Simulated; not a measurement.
Question: Free-standing sheets of As (P-4m2, a hypothetical layer of separate As4 tetrahedra, not a bonded arsenene) and WN4Si2, MA2Z4 (prismatic core, outer Z over the empty site)-type layer are relaxed with PBE (plane waves, PAW). Aligned at the vacuum level, what band offsets and what type of junction result?

Answer: As: VBM -5.73, CBM -2.66 eV; WN4Si2: VBM -5.12, CBM -3.07 eV. Valence offset 0.61 eV (WN4Si2 higher), conduction offset 0.41 eV (WN4Si2 lower): type I (straddling).

Natural alignment of Kohn–Sham levels: no interface dipole, strain or quasiparticle shift.

All cells were relaxed under the symmetry of their starts (and spin orders); stability against distortions was not tested throughout. Rows with no word on spin ran without spin polarisation. Spin–orbit coupling is left out wherever it is not named. Constructed layers (a layer type filled with these elements): As, P-4m2 layer.

Potentials: the later of the program's two PAW sets.

Edges and masses are those of Kohn–Sham bands, whose gap is no quasiparticle gap.
